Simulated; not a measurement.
ZrRh (CsCl type, Pm-3m) at seven volumes, DFT-r²SCAN with PAW potentials, scaled uniformly. One row is withheld.

| V (Å³/atom) | P (GPa) |
|---|---|
| 16.048 | 20.23 |
| 16.577 | 12.40 |
| 17.106 | ? |
| 17.635 | 0.01 |
| 18.164 | -4.84 |
| 18.693 | -8.98 |
| 19.222 | -12.51 |

Q: Fit the shown pressures and predict the withheld one.

A: P = (3/2)B₀(x^(7/2) − x^(5/2))[1 + (3/4)(B′ − 4)(x − 1)] with x = (V₀/V)^(2/3). Least squares on the six rows gives V₀ = 17.637 Å³/atom, B₀ = 175 GPa, B′ = 4.30. At V = 17.106, x = 1.0206 and P = 5.71 GPa. The run itself gave 5.71 GPa.

The workflow started from an entry of the Crystallography Open Database (COD), which files this formula under 2 space groups. Its standing as an ambient phase is unchecked. The cell was relaxed with r²SCAN under the symmetry of its start; of distortions, only those at the zone centre were tested. No spin polarisation was allowed.

Potentials: the later of the program's two PAW sets.
